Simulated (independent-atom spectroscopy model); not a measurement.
# YIr₂: photoelectron survey

Material: YIr₂, density 14.761 g/cm³ (from a cell in the Crystallography Open Database). Simulated survey. Each area is atoms × Dirac-Hartree-Slater cross section × dipole angular factor (unpolarised light) × TPP-2M mean free path, with flat transmission and tabulated elemental binding energies, so there are no chemical shifts. The TPP-2M gap parameter is set to 0, which shortens the paths if the solid is an insulator. Listed are full shells bound by more than 14 eV, with kinetic energy above 150 eV and area above 1 % of the strongest (a doublet is listed only if both partners pass the cuts on binding and kinetic energy, and then whole if its stronger partner passes 1 %); Auger lines and the 2s levels of N, O and F are left out, and shallow levels are bands in real solids.

Conditions: photon energy 1486.7 eV, 45° between source and analyser.

```
binding energy (eV)  assignment  relative intensity
               23.1     Y 4p3/2                 3.0
               24.4     Y 4p1/2                 1.6
               43.8        Y 4s                 1.6
               48.0    Ir 5p3/2                 9.9
               60.8    Ir 4f7/2                83.2
               63.0    Ir 5p1/2                 4.2
               63.8    Ir 4f5/2                65.3
               95.2       Ir 5s                 4.1
              155.8     Y 3d5/2                17.7
              157.7     Y 3d3/2                12.1
              296.3    Ir 4d5/2               100.0
              298.8     Y 3p3/2                20.6
              310.6     Y 3p1/2                10.5
              311.9    Ir 4d3/2                69.0
              392.0        Y 3s                 7.7
              495.8    Ir 4p3/2                44.2
              577.8    Ir 4p1/2                15.7
              691.1       Ir 4s                12.0
```

Problem. How do the shares of the listed intensity compare with the atomic fractions?

Solution. Ir: 84.5 % of the intensity, 66.7 % of the atoms; Y: 15.5 % of the intensity, 33.3 % of the atoms. Subshell cross sections and mean free paths differ from peak to peak.
